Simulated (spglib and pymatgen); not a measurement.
Space group R-3m, hexagonal axes (No. 166); a = b = 3.715 Å, c = 38.883 Å, α = β = 90.00°, γ = 120.00°

```csv
atom,site,symmetry,x,y,z
Mg,3a,-3m,0.0000,0.0000,0.0000
Al,6c,3m,0.0000,0.0000,0.2420
S,6c,3m,0.0000,0.0000,0.1162
S,6c,3m,0.0000,0.0000,0.2978
```

Q: Compute the powder pattern for Ag Kα radiation (λ = 0.560885 Å).

A: Simulated powder pattern, Ag Kα, λ = 0.560885 Å (kinematic, ideal powder, no thermal factors, no anomalous dispersion; the 30 strongest lines at most, above 1 %, up to 2θ = 30°):

| 2θ (°) | I/Imax (%) | hkl |
|---|---|---|
| 2.48 | 87 | (0003) |
| 4.96 | 22 | (0006) |
| 7.44 | 56 | (0009) |
| 10.03 | 36 | (1 0 -1 1) |
| 10.14 | 60 | (0 1 -1 2) |
| 10.54 | 13 | (1 0 -1 4) |
| 10.83 | 64 | (0 1 -1 5) |
| 11.56 | 59 | (1 0 -1 7) |
| 12.00 | 49 | (0 1 -1 8) |
| 12.42 | 12 | (0 0 0 15) |
| 12.99 | 32 | (1 0 -1 10) |
| 16.63 | 32 | (1 0 -1 16) |
| 17.30 | 83 | (0 1 -1 17) |
| 17.37 | 100 | (1 1 -2 0) |
| 18.92 | 25 | (1 1 -2 9) |
| 19.41 | 13 | (0 1 -1 20) |
| 20.15 | 8.1 | (2 0 -2 2) |
| 20.51 | 8.6 | (2 0 -2 5) |
| 20.86 | 19 | (1 0 -1 22) |
| 20.91 | 9.8 | (0 2 -2 7) |
| 21.16 | 9.7 | (2 0 -2 8) |
| 21.41 | 14 | (1 1 -2 15) |
| 24.13 | 10 | (0 2 -2 16) |
| 24.61 | 28 | (2 0 -2 17) |
| 26.56 | 12 | (1 1 -2 24) |
| 27.00 | 7.8 | (1 2 -3 5) |
| 27.27 | 8.3 | (0 2 -2 22) |
| 27.31 | 8.5 | (2 1 -3 7) |
| 27.50 | 8.2 | (1 2 -3 8) |
| 29.89 | 10 | (2 1 -3 16) |

Coordinates from mp-16755 of the Materials Project (computed, not measured). Worked out with spglib and pymatgen to 0.01 Å.
